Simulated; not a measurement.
Input file for the program:

Input:
```yaml
crystal:
  lattice:
    - [2.1469146847, 1.2395217711, 3.6558836927]
    - [-2.1469146847, 1.2395217711, 3.6558836927]
    - [0.0, -2.4790435423, 3.6558836927]
  atoms:
    - { symbol: Sb, position: [0.2358570573, 0.2358570573, 0.2358570573] }
    - { symbol: Sb, position: [0.7641429427, 0.7641429427, 0.7641429427] }
kpoints:
  mp_grid: { grid: [12, 12, 12] }
  band_path:
    path:
      - [[0.0, 0.0, 0.0], [0.5, 0.5, 0.5], [0.7566974235, 0.2433025765, 0.5]]  # Γ-T-H_2
      - [[0.5, -0.2433025765, 0.2433025765], [0.5, 0.0, 0.0], [0.0, 0.0, 0.0], [0.3716512883, -0.3716512883, 0.0]]  # H_0-L-Γ-S_0
      - [[0.6283487117, 0.0, 0.3716512883], [0.5, 0.0, 0.5], [0.0, 0.0, 0.0]]  # S_2-F-Γ
    npoints: 16
basis: { xc_grid: 2 }
hamiltonian:
  xc: lda
  pseudopotentials: { kind: paw }
scf:
  n_extra_bands: 8
  convergence: { dr2_threshold: 0.0000000001 }
  occupations: { method: gaussian, width: 0.05 }
checkpoint: { write: metal.run }
output:
  forces: true
  stress: true
  eigenvalues: true
  cutoff_correction: 700 eV
  dos:
    e_range: [-15.0, 12.0]
    de: 0.05
    nscf_kmesh: { grid: [18, 18, 18] }
    projected: { site_lists: { cell: [Sb] } }
```

Output (shortened):

```
Pseudopotential: Sb, paw, valence charge 15
Functional definition: SPW92
Crystal: 2 atoms, lattice volume = 58.373 Å³
Basis set: ecut = 420 eV, 1153 PW (Γ), exchange–correlation on 60×60×60 points (8 copies of the dense FFT grid, shifted against one another)
Bands: 23, of which v1, the nominal top of the filled ones, is band 15 counted from 1 (14 counted from 0)
Symmetry: 12 space group operations
Space group: R-3m (ITA 166), of the structure as read, at distance tolerance 3.9e-5 Å
k-points: 189 of 1728
SCF iter   1: F=—  HF=-12671.647694 eV  |F-HF|=—  |Δ(HF+E_count)|=         —  Δρ=6.39e-3  dr2=1.02e-2  ethr=1.77e-3  ⟨swp⟩=7.3  Hψ=24011  notcnv=0  defer=86
preconditioner: auto → none
SCF iter   2: F=—  HF=-12671.641992 eV  |F-HF|=—  |Δ(HF+E_count)|=   5.70e-3  Δρ=2.98e-3  dr2=2.08e-3  ethr=3.40e-5  ⟨swp⟩=1.9  Hψ=6644  notcnv=0  defer=278
SCF iter   3: F=—  HF=-12671.641447 eV  |F-HF|=—  |Δ(HF+E_count)|=   5.45e-4  Δρ=7.35e-4  dr2=4.76e-4  ethr=6.92e-6  ⟨swp⟩=2.0  Hψ=6575  notcnv=0  defer=278
SCF iter   4: F=—  HF=-12671.641253 eV  |F-HF|=—  |Δ(HF+E_count)|=   1.94e-4  Δρ=1.38e-4  dr2=1.02e-5  ethr=1.59e-6  ⟨swp⟩=2.0  Hψ=6612  notcnv=0  defer=278
SCF iter   5: F=—  HF=-12671.641252 eV  |F-HF|=—  |Δ(HF+E_count)|=   1.25e-6  Δρ=1.56e-4  dr2=8.73e-6  ethr=3.41e-8  ⟨swp⟩=2.0  Hψ=6612  notcnv=0  defer=278
SCF iter   6: F=—  HF=-12671.641249 eV  |F-HF|=—  |Δ(HF+E_count)|=   2.90e-6  Δρ=6.80e-5  dr2=1.68e-6  ethr=2.91e-8  ⟨swp⟩=2.3  Hψ=5830  notcnv=0  defer=278
SCF iter   7: F=—  HF=-12671.641246 eV  |F-HF|=—  |Δ(HF+E_count)|=   2.69e-6  Δρ=1.76e-5  dr2=9.86e-8  ethr=5.61e-9  ⟨swp⟩=2.0  Hψ=6398  notcnv=0  defer=278
SCF iter   8: F=—  HF=-12671.641246 eV  |F-HF|=—  |Δ(HF+E_count)|=   5.90e-8  Δρ=1.62e-6  dr2=7.31e-10  ethr=3.29e-10  ⟨swp⟩=2.0  Hψ=6432  notcnv=0  defer=278
SCF iter   9: F=-12671.641246 eV  HF=-12671.641246 eV  |F-HF|=3.64e-12  |Δ(HF+E_count)|=  3.46e-10  Δρ=7.05e-8  dr2=3.96e-12  ethr=1.00e-12  ⟨swp⟩=10.3  Hψ=22183  notcnv=0
SCF 1 converged in 9 iterations: F = -12671.641246 eV  dr2 = 3.96e-12
NSCF: frozen V_eff on 115 k-points
NSCF: frozen V_eff on 580 k-points
SCF converged after 9 iterations
Free energy (F): -12671.641246 eV
Harris-Foulkes:  -12671.641246 eV  (|F-HF|=3.64e-12)
Internal energy: -12671.641113 eV  (E = F + TS)
E sigma→0 (E₀):  -12671.641180 eV
Entropy (-TS):   -0.000133 eV (-0.066 meV/atom)
Estimated correction to a cutoff of 700 eV: -0.003355 eV
Fermi energy:    10.175572 eV
--- Per-component energies (eV) ---
  E_band       = -332.140462
  E_kinetic    = 417.608129
  E_local      = -3142.729102  (includes V_loc(G=0)·N_el)
  E_nonlocal   = 732.722892
  E_hartree    = 1423.027848
  E_xc         = -276.434742
  E_vxc        = -195.545850  (∫ρ·V_xc dr)
  E_paw        = -8853.041922  (= ΣΔE_a)
  E_vpaw       = -990.252141  (= ΣTr[D̂ρ^β])
  E_aug_tail   = -0.000004  (compensation charges beyond the density's cutoff)
  E_ewald      = -2973.911858
  E_core_change = 1.117647  (= ΣΔE_core)
  E_smearing   = -0.000133  (= −TS)
  E_closure    = 0.000000  (closes the sum)
  Σ components = -12671.641246   (vs F -12671.641246, Δ=0.00e0)
  [band-id]    e_kinetic+e_local+e_nonlocal+2·e_hartree+e_vxc+e_vpaw+e_augmentation_tail = -332.140380   (vs E_band -332.140462, Δ=8.21e-5)
--- Forces (eV/Å), atoms counted from 1 ---
  atom   1  Sb     0.00000000     0.00000000     0.00059935
  atom   2  Sb     0.00000000     0.00000000    -0.00059935
  max |Σ_I F_I| component: 2.31e-18 eV/Å
--- Stress (GPa, compression-positive) ---
        0.000483       0.000000       0.000000
        0.000000       0.000483       0.000000
        0.000000       0.000000      -0.007559
  P = ⅓ Tr σ = -0.0022 GPa (-0.022 kbar)
--- Band table (eV; the first three rows and the last of 189) ---
  k-point 0: bands = ["-19.1025", "-19.1025", "-19.0045", "-19.0045", "-18.9834", "-18.8831", "-18.8831", "-18.8781", "-18.7984", "-18.7984", "-2.7015", "5.4792", "8.2447", "8.3891", "8.3891", "12.5952", "13.0818", "13.0818", "15.3016", "15.3016", "15.4413", …
  k-point 1: bands = ["-19.0990", "-19.0980", "-19.0028", "-19.0020", "-18.9814", "-18.8851", "-18.8846", "-18.8800", "-18.8029", "-18.8021", "-2.6230", "5.0920", "8.2680", "8.3807", "8.5778", "12.5007", "12.8536", "12.8545", "14.9858", "15.3318", "15.3438", …
  k-point 2: bands = ["-19.0888", "-19.0851", "-18.9983", "-18.9950", "-18.9755", "-18.8909", "-18.8897", "-18.8850", "-18.8159", "-18.8128", "-2.3884", "4.2085", "8.2898", "8.3653", "8.9472", "12.1261", "12.2919", "12.3122", "14.8297", "15.4441", "15.6755", …
  k-point 188: bands = ["-19.0365", "-19.0365", "-18.9791", "-18.9791", "-18.9555", "-18.9038", "-18.9024", "-18.9024", "-18.8698", "-18.8698", "-0.9152", "0.9563", "8.9662", "8.9662", "9.7600", "10.1811", "10.1811", "11.1785", "17.6112", "19.4532", …
```

Cost: around 80 core-seconds (rough) on shared cores.

Symmetry was held in the LDA relaxation. Scalar-relativistic: spin–orbit coupling is off unless named, which matters more the heavier the elements.

Potentials: the later of the program's two PAW sets.

The program is a plane-wave DFT code.
